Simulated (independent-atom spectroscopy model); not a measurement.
Calculated thin-foil intensities (RBEB ionisation, xraylib yields and rates) for an ideal detector. Only a fixed set of main lines is modelled (Kα, Kβ; from Sc Lℓ, Lη, Lα, Lβ1-4,6,15, Lγ1-3; from Gd Mα and Mβ, which are rough), and Siegbahn partners within 80 eV are merged at their weighted mean. Lines under 0.5 % are left out. Conditions: 200 keV beam, spectrum up to 40 keV.

Question: Every element of the compound shows at least one peak. Which elements are present, and in what ratio?

```tsv
energy (keV)	relative intensity
0.525	100.0
1.239	49.5
1.272	19.2
2.016	1.3
2.293	35.4
2.395	12.8
2.467	2.8
2.518	1.2
5.546	3.2
6.269	77.7
6.284	0.93
6.940	6.7
6.977	34.4
7.097	9.4
7.116	0.76
7.367	13.1
8.105	6.0
8.413	3.9
17.374	5.4
17.479	10.2
19.601	2.6
```

In this model the signal per atom, relative to the largest, is 0.470 for the peak at 0.525, 0.876 for the peak at 6.269, 1.00 for the peak at 2.293.

Answer: Tb₅Mo₂O₁₂. Assignments: 0.525 O Kα1,2, 1.239 Tb Mα1,2, 1.272 Tb Mβ, 2.016 Mo Lℓ, 2.293 Mo Lα1,2, 2.395 Mo Lβ1, 2.467 Mo Lβ3,4, 2.518 Mo Lβ2,15, 5.546 Tb Lℓ, 6.269 Tb Lα1,2, 6.284 Tb Lη, 6.940 Tb Lβ4, 6.977 Tb Lβ1, 7.097 Tb Lβ3, 7.116 Tb Lβ6, 7.367 Tb Lβ2,15, 8.105 Tb Lγ1, 8.413 Tb Lγ2,3, 17.374 Mo Kα2, 17.479 Mo Kα1, 19.601 Mo Kβ1,3. Intensity over signal per atom gives O 100.0/0.470 ≈ 210, Tb 77.7/0.876 ≈ 89, Mo 35.4/1.00 ≈ 35, in the ratio 12 : 5 : 2.
